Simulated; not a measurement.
Mo:
```
Mo
1.0
    4.62191     0.00000     0.00000
   -2.31095     4.00269     0.00000
    0.00000     0.00000     2.53446
Mo
3
Direct
  0.00000   0.00000   0.00000
  0.66667   0.33333   0.50000
  0.33333   0.66667   0.50000
```

Relaxed with PBEsol. Special points in fractions of this cell's reciprocal vectors: Γ (0.000, 0.000, 0.000); M (0.500, 0.000, 0.000); K (0.333, 0.333, 0.000); A (0.000, 0.000, 0.500); L (0.500, 0.000, 0.500); H (0.333, 0.333, 0.500).

Q: List the band energies nearest the Fermi level at these points for plane-wave PAW PBEsol.

A: In eV from the Fermi level; about four levels below and three above (degenerate sets whole), none deeper than 8.9 eV; points with the same levels are listed once.

```json
[
 {"k": "Γ", "below": "-2.13 -2.13 -0.54 -0.54", "above": "1.83 1.83 1.90 1.90"},
 {"k": "M", "below": "-3.07 -2.70 -2.23 -2.17", "above": "0.86 1.27 2.06 2.06"},
 {"k": "K", "below": "-2.98 -0.96 -0.75 -0.75", "above": "1.54 1.54 1.59"},
 {"k": "A", "below": "-2.70 -1.44 -1.22 -1.22", "above": "0.14 0.14 2.50 2.50"},
 {"k": "L", "below": "-2.06 -1.89 -0.25 -0.18", "above": "1.20 1.30 2.22"},
 {"k": "H", "below": "-0.91 -0.91 -0.19 -0.19 -0.09", "above": "3.47 3.88 4.21"}
]
```

Space group P6/mmm. The start of the workflow was typed in or built on a structure type; neither database checked (COD, Materials Project) lists it. It is not the phase usual at ambient conditions (space group No. 229). The cell was relaxed with PBEsol under the symmetry of its start. At this level the phase is dynamically unstable (imaginary phonons). The run is not spin-polarised. Scalar-relativistic: spin–orbit coupling is off unless named, which matters more the heavier the elements.

Potentials: the earlier of the program's two PAW sets. The files were generated under PBE; for other functionals the program regenerates the frozen cores, and for LDA and PBEsol the local potential too.
